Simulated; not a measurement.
Input:

Input:
```yaml
crystal:
  lattice:
    - [10.333392783, 0.0, 0.0]
    - [0.0, 10.333392783, 0.0]
    - [0.0, 0.0, 5.1336749563]
  atoms:
    - { symbol: Ta, position: [0.5901152123, 0.9082691786, 0.0042856078] }
    - { symbol: Ta, position: [0.5917308214, 0.0901152123, 0.5042856078] }
    - { symbol: Ta, position: [0.4098847877, 0.0917308214, 0.0042856078] }
    - { symbol: Ta, position: [0.4082691786, 0.9098847877, 0.5042856078] }
    - { symbol: Ta, position: [0.9098847877, 0.5917308214, 0.4957143922] }
    - { symbol: Ta, position: [0.9082691786, 0.4098847877, 0.9957143922] }
    - { symbol: Ta, position: [0.0901152123, 0.4082691786, 0.4957143922] }
    - { symbol: Ta, position: [0.0917308214, 0.5901152123, 0.9957143922] }
    - { symbol: Ta, position: [0.0018733716, 0.8507354009, 0.7465958383] }
    - { symbol: Ta, position: [0.6492645991, 0.5018733716, 0.2465958383] }
    - { symbol: Ta, position: [0.9981266284, 0.1492645991, 0.7465958383] }
    - { symbol: Ta, position: [0.3507354009, 0.4981266284, 0.2465958383] }
    - { symbol: Ta, position: [0.4981266284, 0.6492645991, 0.7534041617] }
    - { symbol: Ta, position: [0.8507354009, 0.9981266284, 0.2534041617] }
    - { symbol: Ta, position: [0.5018733716, 0.3507354009, 0.7534041617] }
    - { symbol: Ta, position: [0.1492645991, 0.0018733716, 0.2534041617] }
    - { symbol: Ta, position: [0.2003512525, 0.2960711888, 0.9982047401] }
    - { symbol: Ta, position: [0.2039288112, 0.7003512525, 0.4982047401] }
    - { symbol: Ta, position: [0.7996487475, 0.7039288112, 0.9982047401] }
    - { symbol: Ta, position: [0.7960711888, 0.2996487475, 0.4982047401] }
    - { symbol: Ta, position: [0.2996487475, 0.2039288112, 0.5017952599] }
    - { symbol: Ta, position: [0.2960711888, 0.7996487475, 0.0017952599] }
    - { symbol: Ta, position: [0.7003512525, 0.7960711888, 0.5017952599] }
    - { symbol: Ta, position: [0.7039288112, 0.2003512525, 0.0017952599] }
    - { symbol: As, position: [0.0038614248, 0.7933441014, 0.2462911768] }
    - { symbol: As, position: [0.7066558986, 0.5038614248, 0.7462911768] }
    - { symbol: As, position: [0.9961385752, 0.2066558986, 0.2462911768] }
    - { symbol: As, position: [0.2933441014, 0.4961385752, 0.7462911768] }
    - { symbol: As, position: [0.4961385752, 0.7066558986, 0.2537088232] }
    - { symbol: As, position: [0.7933441014, 0.9961385752, 0.7537088232] }
    - { symbol: As, position: [0.5038614248, 0.2933441014, 0.2537088232] }
    - { symbol: As, position: [0.2066558986, 0.0038614248, 0.7537088232] }
kpoints:
  mp_grid: { grid: [4, 4, 8] }
hamiltonian:
  xc: r2scan
  pseudopotentials: { paw: { folder: ./paw }, kind: paw }
scf:
  occupations: { method: gaussian, width: 0.05 }
relax:
  f_tol: 0.01
  max_steps: 60
  cell: { stress_tol: 0.015 }
output: { eigenvalues: true }
```

Output (shortened):

```
Pseudopotential: Ta, paw, valence charge 13
Pseudopotential: As, paw, valence charge 15
Functional definition: r2SCAN
Crystal: 32 atoms, lattice volume = 548.169 Å³
Basis set: ecut = 500 eV, 13935 PW (Γ), exchange–correlation on 320×320×160 points (64 copies of the dense FFT grid, shifted against one another)
Bands: 260, of which v1, the nominal top of the filled ones, is band 216 counted from 1 (215 counted from 0)
Symmetry: 8 space group operations
Space group: P42/n (ITA 86), of the structure as read, at distance tolerance 8.2e-5 Å
k-points: 30 of 128
SCF 1 converged in 11 iterations: F = -277613.742122 eV  dr2 = 7.56e-9
relax step   1: F+E_penalty+E_count = -277613.74212168 eV  Δ(F+E_penalty+E_count) = +0.000e0 eV  max|allowed force component| = 6.836e-3 eV/Å  Δτ_max = 0.0000 Å  P = +0.014 GPa  Ω = 548.169 Å³  (11 SCF iters, dr2 threshold 1.00e-7 eV, accepted)
Crystal: 32 atoms, lattice volume = 548.311 Å³
SCF 2 converged in 8 iterations: F = -277613.742008 eV  dr2 = 3.06e-10
relax step   2: F+E_penalty+E_count = -277613.74200845 eV  Δ(F+E_penalty+E_count) = +1.132e-4 eV  max|allowed force component| = 1.668e-2 eV/Å  Δτ_max = 0.0018 Å  P = -0.038 GPa  Ω = 548.311 Å³  energy of the carried Pulay correction = -3.007e-5 eV  (8 SCF …
Crystal: 32 atoms, lattice volume = 548.206 Å³
SCF 3 converged in 9 iterations: F = -277613.742167 eV  dr2 = 7.21e-12
relax step   3: F+E_penalty+E_count = -277613.74216679 eV  Δ(F+E_penalty+E_count) = -4.511e-5 eV  max|allowed force component| = 2.666e-3 eV/Å  Δτ_max = 0.0009 Å  P = +0.001 GPa  Ω = 548.206 Å³  energy of the carried Pulay correction = -7.633e-6 eV  (9 SCF iters, accepted)
Crystal: 32 atoms, lattice volume = 548.206 Å³
SCF 4 converged in 4 iterations: F = -277613.742174 eV  dr2 = 4.30e-12
relax step   4: F+E_penalty+E_count = -277613.74217434 eV  Δ(F+E_penalty+E_count) = -7.552e-6 eV  max|allowed force component| = 2.666e-3 eV/Å  Δτ_max = 0.0000 Å  P = +0.001 GPa  Ω = 548.206 Å³  stress off target by 1.19e-3 GPa  SCF on the basis re-selected …
SCF converged after 4 iterations
Stability not checked: this state was not tested for a lower state beside it, because too few of the mixer's solves of this state at the end of the SCF gave a …
Free energy (F): -277613.742174 eV
Harris-Foulkes:  -277613.742174 eV  (|F-HF|=1.16e-10)
Internal energy: -277613.724795 eV  (E = F + TS)
E sigma→0 (E₀):  -277613.733485 eV
Entropy (-TS):   -0.017379 eV (-0.543 meV/atom)
Fermi energy:    18.604932 eV
--- Per-component energies (eV) ---
  E_band       = -4088.537742
  E_kinetic    = 10266.880295
  E_local      = -26647.858101  (includes V_loc(G=0)·N_el)
  E_nonlocal   = -3390.361378
  E_hartree    = 12868.557375
  E_xc         = -7877.541308
  E_vxc        = -6888.354051  (∫ρ·V_xc dr)
  E_paw        = -216196.612434  (= ΣΔE_a)
  E_vpaw       = -3510.751061  (= ΣTr[D̂ρ^β])
  E_aug_tail   = 0.001643  (compensation charges beyond the density's cutoff)
  E_vtau       = 344.790178  (kinetic-family band-sum trace: ∫τ·v_τ [+ j·A + Jᵃ·Aᵃ] dr)
  E_ewald      = -46606.974825
  E_core_change = -29.816061  (= ΣΔE_core)
  E_smearing   = -0.017379  (= −TS)
  E_closure    =  0.000000  (closes the sum)
  Σ components = -277613.742174   (vs F -277613.742174, Δ=0.00e0)
--- Forces (eV/Å), atoms counted from 1 ---
  atom   1  Ta     0.00038416    -0.00129407    -0.00021000
  atom   2  Ta     0.00129407     0.00038416    -0.00021000
  atom   3  Ta    -0.00038416     0.00129407    -0.00021000
  atom   4  Ta    -0.00129407    -0.00038416    -0.00021000
  atom   5  Ta    -0.00038416     0.00129407     0.00021000
  atom   6  Ta    -0.00129407    -0.00038416     0.00021000
  atom   7  Ta     0.00038416    -0.00129407     0.00021000
  atom   8  Ta     0.00129407     0.00038416     0.00021000
  atom   9  Ta     0.00105603     0.00081533     0.00013446
  atom  10  Ta    -0.00081533     0.00105603     0.00013446
  atom  11  Ta    -0.00105603    -0.00081533     0.00013446
  atom  12  Ta     0.00081533    -0.00105603     0.00013446
  atom  13  Ta    -0.00105603    -0.00081533    -0.00013446
  atom  14  Ta     0.00081533    -0.00105603    -0.00013446
  atom  15  Ta     0.00105603     0.00081533    -0.00013446
  atom  16  Ta    -0.00081533     0.00105603    -0.00013446
  atom  17  Ta    -0.00087474     0.00065687     0.00089216
  atom  18  Ta    -0.00065687    -0.00087474     0.00089216
  atom  19  Ta     0.00087474    -0.00065687     0.00089216
  atom  20  Ta     0.00065687     0.00087474     0.00089216
  atom  21  Ta     0.00087474    -0.00065687    -0.00089216
  atom  22  Ta     0.00065687     0.00087474    -0.00089216
  atom  23  Ta    -0.00087474     0.00065687    -0.00089216
  atom  24  Ta    -0.00065687    -0.00087474    -0.00089216
  atom  25  As    -0.00266643    -0.00031798     0.00057187
  atom  26  As     0.00031798    -0.00266643     0.00057187
  atom  27  As     0.00266643     0.00031798     0.00057187
  atom  28  As    -0.00031798     0.00266643     0.00057187
  atom  29  As     0.00266643     0.00031798    -0.00057187
  atom  30  As    -0.00031798     0.00266643    -0.00057187
  atom  31  As    -0.00266643    -0.00031798    -0.00057187
  atom  32  As     0.00031798    -0.00266643    -0.00057187
  max |Σ_I F_I| component: 2.60e-18 eV/Å
--- Stress (GPa, compression-positive) ---
        0.001193       0.000000       0.000000
        0.000000       0.001193       0.000000
        0.000000       0.000000      -0.000193
  P = ⅓ Tr σ = 0.0007 GPa (0.007 kbar)
--- Band table (eV; the first three rows and the last of 30) ---
  k-point 0: bands = ["-51.2746", "-51.2710", "-51.2595", "-51.2575", "-51.2552", "-51.2552", "-51.2543", "-51.2543", "-51.0483", "-51.0480", "-51.0467", "-51.0467", "-51.0045", "-51.0045", "-51.0038", "-51.0038", "-50.9341", "-50.9305", "-50.9082", …
  k-point 1: bands = ["-51.2739", "-51.2706", "-51.2599", "-51.2581", "-51.2554", "-51.2554", "-51.2541", "-51.2541", "-51.0465", "-51.0462", "-51.0450", "-51.0450", "-51.0060", "-51.0058", "-51.0053", "-51.0053", "-50.9334", "-50.9299", "-50.9093", …
  k-point 2: bands = ["-51.2720", "-51.2693", "-51.2612", "-51.2599", "-51.2556", "-51.2556", "-51.2538", "-51.2538", "-51.0415", "-51.0410", "-51.0402", "-51.0402", "-51.0103", "-51.0098", "-51.0096", "-51.0096", "-50.9311", "-50.9279", "-50.9122", …
  k-point 29: bands = ["-51.2672", "-51.2660", "-51.2652", "-51.2638", "-51.2547", "-51.2547", "-51.2547", "-51.2547", "-51.0272", "-51.0264", "-51.0264", "-51.0249", "-51.0244", "-51.0235", "-51.0235", "-51.0219", "-50.9214", "-50.9214", "-50.9213", …
--- Relaxed structure (3 steps of the walk, 2 accepted, 1 SCFs on fresh bases) ---
  F+E_penalty+E_count = -277613.74217434 eV   max|allowed force component| = 2.666e-3 eV/Å   (the final SCF, on the basis selected at the relaxed cell)
  cell:  # Å, volume = 548.2058 Å³
    - [10.334374700855232, 0.0, 0.0]
    - [0.0, 10.334374700855232, 0.0]
    - [0.0, 0.0, 5.133046556962313]
  atoms:
    - { symbol: Ta, position: [0.5901044977894929, 0.9083217229423559, 0.004154215590119964] }
    - { symbol: Ta, position: [0.591678277057644, 0.09010449778949305, 0.5041542155901199] }
    - { symbol: Ta, position: [0.40989550221050686, 0.09167827705764399, 0.004154215590119964] }
    - { symbol: Ta, position: [0.4083217229423559, 0.9098955022105069, 0.5041542155901199] }
    - { symbol: Ta, position: [0.9098955022105069, 0.591678277057644, 0.49584578440988003] }
    - { symbol: Ta, position: [0.9083217229423559, 0.40989550221050686, 0.9958457844098799] }
    - { symbol: Ta, position: [0.09010449778949305, 0.4083217229423559, 0.49584578440988003] }
    - { symbol: Ta, position: [0.09167827705764399, 0.5901044977894929, 0.9958457844098799] }
    - { symbol: Ta, position: [0.0018465619123732015, 0.8507293379607938, 0.7467226425553594] }
    - { symbol: Ta, position: [0.649270662039206, 0.5018465619123731, 0.2467226425553594] }
    - { symbol: Ta, position: [0.9981534380876267, 0.14927066203920616, 0.7467226425553594] }
    - { symbol: Ta, position: [0.3507293379607938, 0.4981534380876267, 0.2467226425553594] }
    - { symbol: Ta, position: [0.4981534380876267, 0.649270662039206, 0.7532773574446404] }
    - { symbol: Ta, position: [0.8507293379607938, 0.9981534380876267, 0.2532773574446405] }
    - { symbol: Ta, position: [0.5018465619123731, 0.3507293379607938, 0.7532773574446404] }
    - { symbol: Ta, position: [0.14927066203920616, 0.0018465619123732015, 0.2532773574446405] }
    - { symbol: Ta, position: [0.2004001805281504, 0.29609325579336276, 0.9982539542944183] }
    - { symbol: Ta, position: [0.2039067442066372, 0.7004001805281503, 0.49825395429441843] }
    - { symbol: Ta, position: [0.7995998194718495, 0.703906744206637, 0.9982539542944183] }
    - { symbol: Ta, position: [0.7960932557933627, 0.2995998194718495, 0.49825395429441843] }
    - { symbol: Ta, position: [0.2995998194718495, 0.2039067442066372, 0.5017460457055813] }
    - { symbol: Ta, position: [0.29609325579336276, 0.7995998194718495, 0.0017460457055814337] }
    - { symbol: Ta, position: [0.7004001805281503, 0.7960932557933627, 0.5017460457055813] }
    - { symbol: Ta, position: [0.703906744206637, 0.2004001805281504, 0.0017460457055814337] }
    - { symbol: As, position: [0.003803816915634729, 0.7933221818023926, 0.2464060274117545] }
    - { symbol: As, position: [0.7066778181976072, 0.5038038169156346, 0.7464060274117544] }
    - { symbol: As, position: [0.9961961830843652, 0.2066778181976072, 0.2464060274117545] }
    - { symbol: As, position: [0.2933221818023928, 0.49619618308436525, 0.7464060274117544] }
    - { symbol: As, position: [0.49619618308436525, 0.7066778181976072, 0.2535939725882454] }
    - { symbol: As, position: [0.7933221818023926, 0.9961961830843652, 0.7535939725882453] }
    - { symbol: As, position: [0.5038038169156346, 0.2933221818023928, 0.2535939725882454] }
    - { symbol: As, position: [0.2066778181976072, 0.003803816915634729, 0.7535939725882453] }
```

Cost: around 19 core-minutes (rough) on shared cores.

Space group P4_2/n. The workflow started from a Materials Project entry (that database holds measured and hypothetical structures alike); the Crystallography Open Database copy checked does not list it. Whether it is the stable phase at ambient conditions was not checked. The cell was relaxed with r²SCAN under the symmetry of its start; its stability against distortions is not shown here. No spin polarisation was allowed. Scalar-relativistic: spin–orbit coupling is off unless named, which matters more the heavier the elements.

Potentials: the earlier of the program's two PAW sets. The files were generated under PBE; for other functionals the program regenerates the frozen cores, and for LDA and PBEsol the local potential too.

The program is a plane-wave DFT code.
